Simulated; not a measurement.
An input:

Input:
```yaml
crystal:
  lattice:
    - [0.0, 2.6701818176, 2.6701818176]
    - [2.6701818176, 0.0, 2.6701818176]
    - [2.6701818176, 2.6701818176, 0.0]
  atoms:
    - { symbol: Ta, position: [0.0, 0.0, 0.0] }
    - { symbol: Mo, position: [0.5, 0.5, 0.5] }
kpoints:
  mp_grid: { grid: [13, 13, 13] }
basis: { xc_grid: 2 }
hamiltonian:
  xc: pbe
  pseudopotentials: { paw: { folder: ./paw }, kind: paw }
scf:
  occupations: { method: gaussian, width: 0.1 }
relax:
  f_tol: 0.01
  max_steps: 60
  cell: { stress_tol: 0.015 }
output: { eigenvalues: true }
```

Question: How many symmetry operations and irreducible k-points will the run report?

Answer: 48 operations, 84 of 2197 k-points.

Question: With a cutoff of 420 eV, how many plane waves at Γ?

Answer: 725.

It took around 10 core-seconds (rough) on shared server cores.

Space group Fm-3m (rock salt). The start of the workflow was typed in or built on a structure type; neither database checked (COD, Materials Project) lists it. Its standing as an ambient phase is unchecked. Symmetry was held in the PBE relaxation; its stability against distortions is not shown here. The run is not spin-polarised. Its formation energy is positive at this level, so the cell may be metastable or incomplete. Scalar-relativistic: spin–orbit coupling is off unless named, which matters more the heavier the elements.

Potentials: the earlier of the program's two PAW sets.

The program is a plane-wave DFT code.
